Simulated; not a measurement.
CrI₃ in space group R-3 (No. 148; Cr on 6c, I on 18f) at seven volumes, r²SCAN+D4 in a plane-wave PAW code, shape and atoms relaxed at each. One row is withheld.

```tsv
V (Å³/atom)	P (GPa)	gap on the k-mesh (eV)
31.664	1.97	1.25
32.708	1.14	1.31
33.752	0.49	1.34
34.796	0.00	1.37
35.839	-0.37	1.40
36.883	-0.60	1.42
37.927	?	?
```

### Question
Fit the shown pressures and predict the withheld one.

### Answer
Third-order Birch–Murnaghan: P = (3/2)B₀(x^(7/2) − x^(5/2))[1 + (3/4)(B′ − 4)(x − 1)] with x = (V₀/V)^(2/3). Least squares on the six rows gives V₀ = 34.802 Å³/atom, B₀ = 13.84 GPa, B′ = 9.14. At V = 37.927, x = 0.9443 and P = -0.79 GPa. The run itself gave -0.74 GPa.

### Question
Do the same for the gap.

### Answer
A parabola in y = ln(V/V₀) gives E_g = 1.37 + (1.0)y + (-3)y² eV; at y = 0.0860 that is 1.43 eV. The run gave 1.44 eV.

Symmetry was held in the r²SCAN+D4 relaxation. The final state is ferromagnetic, chosen from 4 collinear starts compared on coarse meshes (ties went to the first, and starts can fall back to one state), not a proven ground state. The volume moved by 23 % from the start of the relaxation. Other orbital occupations within this spin state were not tried. No Hubbard U is applied. Scalar-relativistic: spin–orbit coupling is off unless named, which matters more the heavier the elements.

Potentials: the later of the program's two PAW sets.
